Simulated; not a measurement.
LiCl:
```
LiCl
1.0
    0.00000     2.48211     2.48211
    2.48211     0.00000     2.48211
    2.48211     2.48211     0.00000
Li Cl
1 1
Direct
  0.00000   0.00000   0.00000
  0.50000   0.50000   0.50000
```

Relaxed with LDA. Special points in fractions of this cell's reciprocal vectors: Γ (0.000, 0.000, 0.000); X (0.500, 0.000, 0.500); U (0.625, 0.250, 0.625); K (0.375, 0.375, 0.750); L (0.500, 0.500, 0.500); W (0.500, 0.250, 0.750).

Question: List the band energies nearest the valence-band maximum at these points for LDA (plane waves, PAW).

Answer: In eV from the valence-band maximum; about four levels below and three above (degenerate sets whole), none deeper than 8.9 eV; points with the same levels are listed once.

```json
[
 {"k": "Γ", "below": "-0.01 -0.01 -0.01", "above": "6.59 11.63 11.63 11.63"},
 {"k": "X", "below": "-3.48 -1.34 -1.34", "above": "7.78 7.78 12.95"},
 {"k": "U", "below": "-3.00 -2.15 -1.01", "above": "7.82 9.92 11.70"},
 {"k": "L", "below": "-3.32 -0.31 -0.31", "above": "6.48 9.15 9.15"},
 {"k": "W", "below": "-2.58 -2.58 -1.27", "above": "9.63 10.00 10.41 10.41"}
]
```

Space group Fm-3m (rock salt). The LDA relaxation kept the symmetry of its start.

Potentials: the earlier of the program's two PAW sets. The files were generated under PBE; for other functionals the program regenerates the frozen cores, and for LDA and PBEsol the local potential too.
